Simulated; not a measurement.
**KTlSe₂ single point**

The input, for the program (plane waves, PAW):

```yaml
crystal:
  lattice:
    - [4.208031, 0.0, 0.0]
    - [-2.104015, 3.644266, 0.0]
    - [-2.104015, 1.214752, 7.574835]
  atoms:
    - { symbol: Tl, position: [0.5, 0.5, 0.5] }
    - { symbol: K, position: [0.0, 0.0, 0.0] }
    - { symbol: Se, position: [0.23852, 0.76148, 0.71556] }
    - { symbol: Se, position: [0.76148, 0.23852, 0.28444] }
  symmetry: { tolerance: 0.0003 }
kpoints:
  mp_grid: { grid: [9, 9, 9], shift: [0, 0, 0] }
  band_path:
    path:
      - [0.0, 0.0, 0.0]
      - [0.0, 0.0, 0.5]
      - [0.63237651, -0.31618825, 0.18381175]
      - [0.68381175, -0.36762349, -0.18381175]
      - [0.5, 0.0, 0.0]
      - [0.0, 0.0, 0.0]
      - [0.68381175, -0.34190587, -0.34190587]
      - [0.65809413, -0.34190587, 0.0]
      - [0.5, -0.5, 0.0]
      - [0.0, 0.0, 0.0]
    npoints: 6
magnetization:
  spin_polarized: false
scf:
  occupations: { method: fermi_dirac }
  lower_state_search: "off"
  max_iter: 200
hamiltonian:
  pseudopotentials: { kind: paw }
  xc: pbe
basis:
  ecutwfc: 420
  fft_grid_basis: typed
output:
  forces: true
  stress: true
  eigenvalues: true
  bader: true
  populations: true
  elf: true
  write_potential: true
  volumetric_format: npy
  dos:
    e_range: [-12, 8]
    de: 0.05
    projected: { site_lists: { K: [K], Se: [Se], Tl: [Tl] } }
checkpoint:
  read: saved_state
```

The run starts from an earlier solution of this cell. 

Excerpt of what it printed:

```
SCF iter   1: F=—  Δρ=3.68e-4  dr2=1.43e-4
SCF iter   2: F=—  Δρ=2.39e-4  dr2=7.32e-5
SCF iter   3: F=—  Δρ=5.13e-5  dr2=5.00e-6
SCF iter   4: F=—  Δρ=3.25e-5  dr2=1.71e-6
SCF iter   5: F=—  Δρ=9.78e-6  dr2=3.11e-7
SCF iter   6: F=—  Δρ=3.94e-6  dr2=1.02e-7
SCF iter   7: F=-23922.3037 eV  Δρ=2.08e-6  dr2=3.36e-8
Free energy (F): -23922.3037 eV
Harris-Foulkes:  -23922.3037 eV  (|F-HF|=2.03e-8)
Internal energy: -23922.2941 eV  (E = F + TS)
E sigma→0 (E₀):  -23922.2989 eV
Entropy (-TS):   -0.0095 eV (-2.384 meV/atom)
Fermi energy:    6.5541 eV
--- Stress (GPa, compression-positive) ---
        0.6876       0.0000       0.0000
        0.0000       0.6876       0.0000
        0.0000       0.0000       0.4297
  P = ⅓ Tr σ = 0.6017 GPa (6.017 kbar)
--- Löwdin populations: 4 sites ---
  site symbol       q [e]
     0     Tl     12.7436
     1      K      8.2754
     2     Se     16.4390
     3     Se     16.4390
  spilling = 0.0019 (of n_electrons = 54.0000)
```

Total energies depend on the potentials used, so only differences within one code and one set of settings carry meaning.

Origin: a known structure type with other elements, at an estimated volume, so it need not be a known compound.

Timing: the run behind this (4 atoms in its input) took 47 s of wall time on one thread (processor not recorded). The program was a development build.
